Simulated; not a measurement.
Input:

Input:
```yaml
crystal:
  lattice:
    - [-2.1839698218, 2.1839698218, 2.1839698218]
    - [2.1839698218, -2.1839698218, 2.1839698218]
    - [2.1839698218, 2.1839698218, -2.1839698218]
  atoms:
    - { symbol: C, position: [0.5, 0.75, 0.25] }
    - { symbol: C, position: [0.25, 0.5, 0.75] }
    - { symbol: C, position: [0.75, 0.5, 0.25] }
    - { symbol: C, position: [0.5, 0.25, 0.75] }
    - { symbol: C, position: [0.25, 0.75, 0.5] }
    - { symbol: C, position: [0.75, 0.25, 0.5] }
kpoints:
  mp_grid: { grid: [9, 9, 9] }
  band_path:
    path:
      - [[0.0, 0.0, 0.0], [0.5, -0.5, 0.5], [0.0, 0.0, 0.5], [0.0, 0.0, 0.0], [0.25, 0.25, 0.25], [0.5, -0.5, 0.5]]  # Γ-H-N-Γ-P-H
      - [[0.25, 0.25, 0.25], [0.0, 0.0, 0.5]]  # P-N
      - [VBM, CBM]
    npoints: 18
hamiltonian:
  xc: r2scan
  pseudopotentials: { kind: paw }
scf:
  n_extra_bands: 12
  convergence: { dr2_threshold: 0.0000000001 }
  occupations: { method: fixed }
checkpoint: { write: static.run }
output:
  forces: true
  stress: true
  eigenvalues: true
  cutoff_correction: 700 eV
  dos:
    e_range: [-15.0, 12.0]
    de: 0.05
    nscf_kmesh: { grid: [14, 14, 14] }
    projected: { site_lists: { cell: [C] } }
```

Output (shortened):

```
Pseudopotential: C, paw, valence charge 4
Functional definition: r2SCAN
Crystal: 6 atoms, lattice volume = 41.668 Å³
Basis set: ecut = 500 eV, 1055 PW (Γ), exchange–correlation on 120×120×120 points (64 copies of the dense FFT grid, shifted against one another)
Bands: 24, of which v1, the nominal top of the filled ones, is band 12 counted from 1 (11 counted from 0)
Symmetry: 48 space group operations
Space group: Im-3m (ITA 229), of the structure as read, at distance tolerance 3.5e-5 Å
k-points: 35 of 729
SCF iter   1: F=—  HF=-1506.470167 eV  |F-HF|=—  |Δ(HF+E_count)|=         —  Δρ=1.01e-2  dr2=1.48e-2  dr2_τ=1.13e0  ethr=1.77e-3  ⟨swp⟩=5.5  Hψ=3429  notcnv=0  defer=336
preconditioner: auto → none
SCF iter   2: F=—  HF=-1506.646514 eV  |F-HF|=—  |Δ(HF+E_count)|=   1.76e-1  Δρ=6.01e-3  dr2=4.94e-3  dr2_τ=2.18e-4  ethr=6.15e-5  ⟨swp⟩=2.5  Hψ=1639  notcnv=0  defer=340
SCF iter   3: F=—  HF=-1506.647973 eV  |F-HF|=—  |Δ(HF+E_count)|=   1.46e-3  Δρ=1.30e-3  dr2=2.36e-4  dr2_τ=6.96e-5  ethr=2.06e-5  ⟨swp⟩=3.0  Hψ=1087  notcnv=0  defer=341
SCF iter   4: F=—  HF=-1506.648051 eV  |F-HF|=—  |Δ(HF+E_count)|=   7.82e-5  Δρ=4.54e-4  dr2=2.73e-5  dr2_τ=4.24e-6  ethr=9.83e-7  ⟨swp⟩=2.3  Hψ=1061  notcnv=0  defer=203
SCF iter   5: F=—  HF=-1506.648063 eV  |F-HF|=—  |Δ(HF+E_count)|=   1.13e-5  Δρ=1.18e-4  dr2=1.79e-6  dr2_τ=3.30e-7  ethr=1.14e-7  ⟨swp⟩=2.0  Hψ=1031  notcnv=0  defer=184
SCF iter   6: F=—  HF=-1506.648064 eV  |F-HF|=—  |Δ(HF+E_count)|=   1.12e-6  Δρ=2.24e-6  dr2=1.93e-9  dr2_τ=2.81e-10  ethr=7.47e-9  ⟨swp⟩=2.1  Hψ=1006  notcnv=0  defer=184
SCF iter   7: F=-1506.648064 eV  HF=-1506.648064 eV  |F-HF|=1.86e-10  |Δ(HF+E_count)|=   1.33e-9  Δρ=8.81e-7  dr2=8.08e-11  dr2_τ=3.61e-11  ethr=1.00e-12  ⟨swp⟩=11.4  Hψ=4785  notcnv=0
SCF 1 converged in 7 iterations: F = -1506.648064 eV  dr2 = 8.08e-11
NSCF: frozen V_eff on 16 k-points
NSCF: frozen V_eff on 16 k-points
NSCF: frozen V_eff on 16 k-points
NSCF: frozen V_eff on 9 k-points
NSCF: frozen V_eff on 4 k-points
NSCF: frozen V_eff on 8 k-points
NSCF: frozen V_eff on 4 k-points
NSCF: frozen V_eff on 8 k-points
NSCF: frozen V_eff on 2 k-points
NSCF: frozen V_eff on 6 k-points
NSCF: frozen V_eff on 2 k-points
NSCF: frozen V_eff on 6 k-points
NSCF: frozen V_eff on 6 k-points
NSCF: frozen V_eff on 2 k-points
NSCF: frozen V_eff on 129 k-points
NSCF: frozen V_eff on 104 k-points
SCF converged after 7 iterations
Free energy (F): -1506.648064 eV
Harris-Foulkes:  -1506.648064 eV  (|F-HF|=1.86e-10)
Internal energy: -1506.648064 eV  (E = F + TS)
E sigma→0 (E₀):  -1506.648064 eV
Estimated correction to a cutoff of 700 eV: -0.010830 eV
Fermi energy:    9.931495 eV
--- Per-component energies (eV) ---
  E_band       = 21.733323
  E_kinetic    = 549.361415
  E_local      = -640.760099  (includes V_loc(G=0)·N_el)
  E_nonlocal   = 158.198197
  E_hartree    = 183.948873
  E_xc         = -285.576229
  E_vxc        = -395.306505  (∫ρ·V_xc dr)
  E_paw        = -604.084085  (= ΣΔE_a)
  E_vpaw       = -39.073274  (= ΣTr[D̂ρ^β])
  E_aug_tail   = 0.000026  (compensation charges beyond the density's cutoff)
  E_vtau       = 21.415803  (kinetic-family band-sum trace: ∫τ·v_τ [+ j·A + Jᵃ·Aᵃ] dr)
  E_ewald      = -867.587519
  E_core_change = -0.148642  (= ΣΔE_core)
  E_smearing   =  0.000000  (= −TS)
  E_closure    =  0.000000  (closes the sum)
  Σ components = -1506.648064   (vs F -1506.648064, Δ=0.00e0)
  [band-id]    e_kinetic+e_local+e_nonlocal+2·e_hartree+e_vxc+e_vpaw+e_augmentation_tail+e_vtau = 21.733308   (vs E_band 21.733323, Δ=-1.50e-5)
--- Forces (eV/Å), atoms counted from 1 ---
  atom   1  C      0.00000000     0.00000000     0.00000000
  atom   2  C      0.00000000     0.00000000     0.00000000
  atom   3  C      0.00000000     0.00000000     0.00000000
  atom   4  C      0.00000000     0.00000000     0.00000000
  atom   5  C      0.00000000     0.00000000     0.00000000
  atom   6  C      0.00000000     0.00000000     0.00000000
  max |Σ_I F_I| component: 5.23e-17 eV/Å
--- Stress (GPa, compression-positive) ---
        0.017746       0.000000       0.000000
        0.000000       0.017746       0.000000
        0.000000       0.000000       0.017746
  P = ⅓ Tr σ = 0.0177 GPa (0.177 kbar)
--- Band table (eV; the first three rows and the last of 35) ---
  k-point 0: bands = ["-11.6642", "-3.2353", "-3.2353", "-0.7961", "-0.7961", "-0.7961", "3.7101", "3.7101", "3.7101", "5.3381", "5.3381", "5.3381", "15.3115", "15.3115", "15.3115", "16.9770", "21.7346", "21.7346", "23.3457", "23.3457", "23.3457", "26.7756", …
  k-point 1: bands = ["-11.5263", "-3.9676", "-3.5076", "-1.0157", "-0.3838", "-0.2257", "3.2485", "3.4708", "4.1262", "5.3159", "5.6619", "5.9167", "15.0088", "15.0282", "15.4895", "17.4720", "21.9446", "22.2390", "22.9694", "23.0205", "23.1144", "25.9573", …
  k-point 2: bands = ["-11.1188", "-5.3230", "-4.0000", "-1.4656", "0.5163", "0.6598", "2.5647", "3.1240", "5.1169", "5.1776", "6.1784", "6.9083", "14.5923", "14.6084", "16.0067", "18.7590", "21.5022", "22.0093", "22.1664", "22.2101", "24.0811", "24.1713", "25.7535", "27.2012"]
  k-point 34: bands = ["-8.2310", "-7.9468", "-3.7181", "-3.6662", "-3.6662", "-1.7327", "5.6949", "5.6949", "5.7641", "9.6358", "9.9315", "9.9315", "13.8388", "14.6200", "14.6200", "16.4533", "21.0465", "21.0465", "21.3298", "22.6829", "23.3496", "23.9138", …
```

Cost: very roughly 30 core-seconds on shared cores.

The start of the workflow was typed in or built on a structure type; neither database checked (COD, Materials Project) lists it. It is not the phase usual at ambient conditions (space group No. 194, 227). The cell was relaxed with r²SCAN under the symmetry of its start; its stability against distortions is not shown here.

Potentials: the later of the program's two PAW sets.

The program is a plane-wave DFT code.
